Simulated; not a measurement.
TaGe$_{2}$P$_{4}$:
```xyz
7
Lattice="3.6213 0.0000 0.0000 -1.8107 3.1361 0.0000 0.0000 0.0000 46.0000" Properties=species:S:1:pos:R:3 pbc="T T F"
P      0.0000     2.0908    18.1747
Ge     1.8107     1.0454    19.2351
P      1.8107     1.0454    21.5717
Ta     0.0000     0.0000    23.0000
P      1.8107     1.0454    24.4283
Ge     1.8107     1.0454    26.7649
P      0.0000     2.0908    27.8253
```
The layer is periodic in x and y and isolated along z.

Relaxed with PBE.

Task: All from the unnamed program at the PBE level (PAW), unless another level is named. Give the highest zone-centre frequency.

Result: 430 cm⁻¹.

Task: Give the dynamical stability at Γ.

Result: no clearly imaginary mode.

Space group P-6m2 (MA2Z4 (prismatic core, outer Z over the empty site)-type). The layer was typed in or built on a layer type; whether it exists free-standing was not checked. The PBE relaxation kept the symmetry of its start. The workflow began spin-polarised and lost its moments. The cell computed holds one magnetic atom, so no antiferromagnetic order was within reach. As this level gives no gap, phonon frequencies hold no LO–TO term and depend on the k-mesh and smearing (Fermi–Dirac, 0.1 eV here). Scalar-relativistic: spin–orbit coupling is off unless named, which matters more the heavier the elements.

Potentials: the later of the program's two PAW sets.
